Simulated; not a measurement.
**CaCrO₂: relaxation**

The input file (plane waves):

```yaml
crystal:
  lattice:
    - [2.828212, 0.0, 0.0]
    - [-1.414106, 2.449313, 0.0]
    - [-1.414106, 0.816438, 5.540842]
  atoms:
    - { symbol: Ca, position: [0.0, 0.0, 0.0] }
    - { symbol: O, position: [0.2241, 0.7759, 0.6723] }
    - { symbol: O, position: [0.7759, 0.2241, 0.3277] }
    - { symbol: Cr, position: [0.5, 0.5, 0.5] }
  symmetry: { tolerance: 0.0003 }
kpoints:
  mp_grid: { grid: [7, 7, 7], shift: [0, 0, 0] }
magnetization:
  noncollinear: true
  spin_orbit: true
scf:
  occupations: { method: fermi_dirac, width: 0.083 }
  lower_state_search: "off"
hamiltonian:
  pseudopotentials: { kind: paw_fr }
  xc: pbe
basis:
  ecutwfc: 420
  fft_grid_basis: typed
relax:
  max_steps: 60
  cell: { p_target: 0.0 }
  f_tol: 0.03
output:
  forces: true
  stress: true
  eigenvalues: true
  bader: true
  populations: true
  elf: true
  write_potential: true
  volumetric_format: npy
  dos:
    e_range: [-12, 8]
    de: 0.05
    projected: { site_lists: { Ca: [Ca], Cr: [Cr], O: [O] } }
    method: { smearing: { sigma: 0.1, scheme: gaussian } }
checkpoint:
  read: saved_state
```

Launch command:

```bash
dft run input.yaml --threads 2 --pin off --max-ram 3584MiB --backend cpu --events-out ev --progress --plain --runs-dir out
```

Origin of the cell: a known structure type with other elements, at an estimated volume, so it need not be a known compound.

The saved state is a converged single point of the same cell.

Steps («new basis» is an SCF on plane waves selected anew at the same cell):

| step | ΔF (meV/atom) | max force component (eV/Å) | P (GPa) | volume (Å³) | SCF iterations | step was |
| --- | --- | --- | --- | --- | --- | --- |
| 1 | 0.0 | 3.985 | 38.53 | 38.38 | 7 | accepted |
| 2 | -279.0 | 2.518 | 19.67 | 40.01 | 10 | accepted |
| 3 | -427.7 | 0.897 | 10.49 | 40.77 | 9 | accepted |
| 4 | -453.7 | 0.267 | 1.14 | 42.46 | 9 | accepted |
| 5 | -455.3 | 0.006 | 0.15 | 42.67 | 7 | accepted |
| 6 | -455.4 | 0.004 | 0.08 | 42.68 | 6 | accepted |
| 7 | -455.4 | 0.000 | 0.00 | 42.70 | 5 | accepted |
| 8 | -474.9 | 0.004 | 2.47 | 42.70 | 10 | new basis |
| 9 | -477.2 | 0.003 | 0.51 | 43.22 | 7 | accepted |
| 10 | -477.1 | 0.001 | -0.04 | 43.37 | 6 | accepted |
| 11 | -477.9 | 0.001 | -0.01 | 43.37 | 6 | new basis |
| 12 | -477.9 | 0.000 | 0.00 | 43.37 | 6 | accepted |
| 13 | -477.9 | 0.000 | 0.00 | 43.37 | 6 | new basis |

Step 1, with forces in eV/Å:

```xyz
4
Lattice="2.828 0.000 0.000 -1.414 2.449 0.000 -1.414 0.816 5.541" Properties=species:S:1:pos:R:3:forces:R:3 pbc="T T T" step=1
Ca    0.000    0.000    0.000    0.000    0.000    0.000
O    -1.414    2.449    3.725    0.000    0.000    3.985
O     1.414    0.816    1.816    0.000    0.000   -3.985
Cr    0.000    1.633    2.770    0.000    0.000    0.000
```

Step 2, with forces in eV/Å:

```xyz
4
Lattice="2.960 0.000 0.000 -1.480 2.564 0.000 -1.480 0.855 5.271" Properties=species:S:1:pos:R:3:forces:R:3 pbc="T T T" step=2
Ca    0.000    0.000    0.000    0.000    0.000    0.000
O    -1.480    2.564    3.606    0.000    0.000    2.518
O     1.480    0.855    1.665    0.000    0.000   -2.518
Cr    0.000    1.709    2.636    0.000    0.000    0.000
```

Step 3, with forces in eV/Å:

```xyz
4
Lattice="3.069 0.000 0.000 -1.535 2.658 0.000 -1.535 0.886 4.996" Properties=species:S:1:pos:R:3:forces:R:3 pbc="T T T" step=3
Ca    0.000    0.000    0.000    0.000    0.000    0.000
O    -1.535    2.658    3.512    0.000    0.000    0.897
O     1.535    0.886    1.485    0.000    0.000   -0.897
Cr    0.000    1.772    2.498    0.000    0.000    0.000
```

Step 4, with forces in eV/Å:

```xyz
4
Lattice="3.108 0.000 0.000 -1.554 2.692 0.000 -1.554 0.897 5.075" Properties=species:S:1:pos:R:3:forces:R:3 pbc="T T T" step=4
Ca    0.000    0.000    0.000    0.000    0.000    0.000
O    -1.554    2.692    3.612    0.000    0.000    0.267
O     1.554    0.897    1.463    0.000    0.000   -0.267
Cr    0.000    1.794    2.537    0.000    0.000    0.000
```

Step 5, with forces in eV/Å:

```xyz
4
Lattice="3.098 0.000 0.000 -1.549 2.683 0.000 -1.549 0.894 5.133" Properties=species:S:1:pos:R:3:forces:R:3 pbc="T T T" step=5
Ca    0.000    0.000    0.000    0.000    0.000    0.000
O    -1.549    2.683    3.678    0.000    0.000    0.006
O     1.549    0.894    1.455    0.000    0.000   -0.006
Cr    0.000    1.789    2.566    0.000    0.000    0.000
```

Step 8, with forces in eV/Å:

```xyz
4
Lattice="3.104 0.000 0.000 -1.552 2.688 0.000 -1.552 0.896 5.118" Properties=species:S:1:pos:R:3:forces:R:3 pbc="T T T" step=8
Ca    0.000    0.000    0.000    0.000    0.000    0.000
O    -1.552    2.688    3.666    0.000    0.000   -0.004
O     1.552    0.896    1.452    0.000    0.000    0.004
Cr    0.000    1.792    2.559    0.000    0.000    0.000
```

Step 9, with forces in eV/Å:

```xyz
4
Lattice="3.135 0.000 0.000 -1.568 2.715 0.000 -1.568 0.905 5.077" Properties=species:S:1:pos:R:3:forces:R:3 pbc="T T T" step=9
Ca    0.000    0.000    0.000    0.000    0.000    0.000
O    -1.568    2.715    3.631    0.000    0.000   -0.003
O     1.568    0.905    1.446    0.000    0.000    0.003
Cr    0.000    1.810    2.539    0.000    0.000    0.000
```

Step 13, with forces in eV/Å:

```xyz
4
Lattice="3.144 0.000 0.000 -1.572 2.723 0.000 -1.572 0.908 5.065" Properties=species:S:1:pos:R:3:forces:R:3 pbc="T T T" step=13
Ca    0.000    0.000    0.000    0.000    0.000    0.000
O    -1.572    2.723    3.621    0.000    0.000    0.000
O     1.572    0.908    1.444    0.000    0.000    0.000
Cr    0.000    1.815    2.533    0.000    0.000    0.000
```

```yaml
Free_energy_lowered_by: 477.9 meV/atom
Volume_change: 13.00 %
Final_pressure: 0.00 GPa
Relaxation_steps_listed: 13
Formation_energy_elements_under_the_same_functional_gases_as_molecules_uncorrected: -1.758 eV/atom
Gap_on_the_mesh: none (metal)
```

Caveats: no dispersion correction, so spacings can come out too large where layers or molecules are weakly bound; the k mesh is coarse if the cell is a metal; the relaxation held the start's symmetry, so the end may be a saddle point; the run holds no moments, so a magnetic state may lie lower.

It ran for 61 s on 2 threads of Intel(R) Xeon(R) 6975P-C (Granite Rapids) (shared host), peak memory 0.59 GiB, from a saved density.
